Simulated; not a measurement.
## K2NiO2: relaxation

The command:

```bash
dft run input.yaml --threads 2 --pin off --max-ram 2560MiB --backend cpu --events-out ev --progress --plain --runs-dir out
```

Input:

```yaml
crystal:
  lattice:
    - [0.0, 3.950405, 0.0]
    - [3.950405, 0.0, 0.0]
    - [1.975203, 1.975203, -6.415311]
  atoms:
    - { symbol: K, position: [0.6574, 0.6574, 0.6852] }
    - { symbol: K, position: [0.3426, 0.3426, 0.3148] }
    - { symbol: Ni, position: [0.0, 0.0, 0.0], spin: -0.18, spin_axis: [0.28229, 0.28229, -0.91686] }
    - { symbol: O, position: [0.8686, 0.8686, 0.2628] }
    - { symbol: O, position: [0.1314, 0.1314, 0.7372] }
kpoints:
  mp_grid: { grid: [5, 5, 5], shift: [0, 0, 0] }
magnetization:
  noncollinear: true
  spin_orbit: true
scf:
  occupations: { method: fermi_dirac }
  lower_state_search: "off"
hamiltonian:
  pseudopotentials: { kind: paw_fr }
  xc: pbe
basis:
  ecutwfc: 420
  fft_grid_basis: typed
relax:
  max_steps: 40
  cell: { p_target: 0.0 }
output:
  forces: true
  stress: true
  eigenvalues: true
  bader: true
  populations: true
  elf: true
  write_potential: true
  volumetric_format: npy
  dos:
    e_range: [-12, 8]
    de: 0.05
    projected: { site_lists: { K: [K], Ni: [Ni], O: [O] } }
    method: { smearing: { sigma: 0.1, scheme: gaussian } }
  write_density: true
checkpoint:
  read: saved_state
```

Origin of the cell: a database entry, scaled a little.

The smearing width isn't typed, so it takes its default of 0.1 eV.


Steps («new basis» is an SCF on plane waves selected anew at the same cell):

| step | ΔF (meV/atom) | max force component (eV/Å) | P (GPa) | volume (Å³) | SCF iterations | step was |
| --- | --- | --- | --- | --- | --- | --- |
| 1 | 0.0 | 0.488 | 1.55 | 100.12 | 14 | accepted |
| 2 | 6.8 | 0.404 | 0.56 | 101.98 | 11 | rejected |
| 3 | -4.1 | 0.174 | 0.35 | 102.60 | 31 | accepted |
| 4 | -4.2 | 0.045 | -0.14 | 103.13 | 7 | accepted |
| 5 | -4.3 | 0.003 | 0.02 | 102.87 | 6 | accepted |
| 6 | -5.3 | 0.004 | 0.10 | 102.87 | 8 | new basis |
| 7 | -5.3 | 0.006 | 0.02 | 103.27 | 7 | accepted |
| 8 | -5.3 | 0.006 | 0.02 | 103.27 | 8 | new basis |

Before:

Space group I4/mmm (No. 139); the run's cell has a = 3.950 Å, b = 3.950 Å, c = 6.997 Å, α = 73.60°, β = 73.60°, γ = 90.00°. Shortest distances: Ni–O 1.69 Å, K–O 2.71 Å, O–O 3.37 Å, K–Ni 3.45 Å.

The relaxed structure.

Space group I4/mmm (No. 139); the run's cell has a = 4.016 Å, b = 4.016 Å, c = 7.005 Å, α = 73.34°, β = 73.34°, γ = 90.00°. Shortest distances: Ni–O 1.70 Å, K–O 2.75 Å, O–O 3.40 Å, K–Ni 3.45 Å.

```xyz
5
Lattice="0.0000 4.0157 0.0000 4.0157 0.0000 0.0000 2.0078 2.0078 -6.4038" Properties=species:S:1:pos:R:3 pbc="T T T"
K     4.0157    4.0157   -4.4469
K     2.0078    2.0078   -1.9569
Ni    0.0000    0.0000    0.0000
O     4.0157    4.0157   -1.7004
O     2.0078    2.0078   -4.7034
```

* Free energy lowered by: 5.3 meV/atom
* Volume change: 3.15 %
* Final pressure: 0.02 GPa
* Relaxation steps listed: 8
* Total moment: 1.99 μB

Caveats: the relaxation held the start's symmetry, so the end may be a saddle point.

The run took 970 s of wall time on 2 CPU thread(s) of a shared host, from a saved density.
